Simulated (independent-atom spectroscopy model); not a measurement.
**X-ray reflectivity of Pt / TiO₂ / B₄C / LiNbO₃ / GaAs**

Model calculation of the specular X-ray reflectivity by Parratt recursion with Névot-Croce roughness and Henke factors; no beam divergence or background; θ is the grazing angle of incidence, not 2θ. Photon energy 8047.8 eV; layers from the top.

| layer | density (g/cm³) | thickness (nm) | roughness of its top (nm) |
| --- | --- | --- | --- |
| Pt | 21.37 | 3.12 | 0.46 |
| TiO₂ | 3.96 | 17.4 | 0.96 |
| B₄C | 2.51 | 26.5 | 1 |
| LiNbO₃ | 4.28 | 4.51 | 0.35 |
| GaAs | 5.32 | substrate | 0.66 |

(θ (°), log₁₀ R): (0.070, -0.01), (0.090, -0.02), (0.110, -0.02), (0.130, -0.02), (0.150, -0.03), (0.170, -0.03), (0.190, -0.04), (0.210, -0.04), (0.230, -0.05), (0.250, -0.06), (0.270, -0.07), (0.290, -0.13), (0.310, -0.10), (0.330, -0.20), (0.350, -0.28), (0.370, -0.24), (0.390, -0.29), (0.410, -0.34), (0.430, -0.33), (0.450, -0.36), (0.470, -0.43), (0.490, -0.51), (0.510, -0.54), (0.530, -0.56), (0.550, -0.60), (0.570, -0.66), (0.590, -0.69), (0.610, -0.70), (0.630, -0.74), (0.650, -0.82), (0.670, -0.90), (0.690, -0.94), (0.710, -0.97), (0.730, -1.03), (0.750, -1.12), (0.770, -1.16), (0.790, -1.16), (0.810, -1.19), (0.830, -1.30), (0.850, -1.40), (0.870, -1.42), (0.890, -1.44), (0.910, -1.54), (0.930, -1.68), (0.950, -1.72), (0.970, -1.70), (0.990, -1.74), (1.010, -1.87), (1.030, -1.98), (1.050, -1.98)

The reflectivity stays below one half from 0.41° on. Away from its ends the grid shows 3 minima deeper than 0.02 in log₁₀ R, and log₁₀ R is -2.0 at 1.05°.
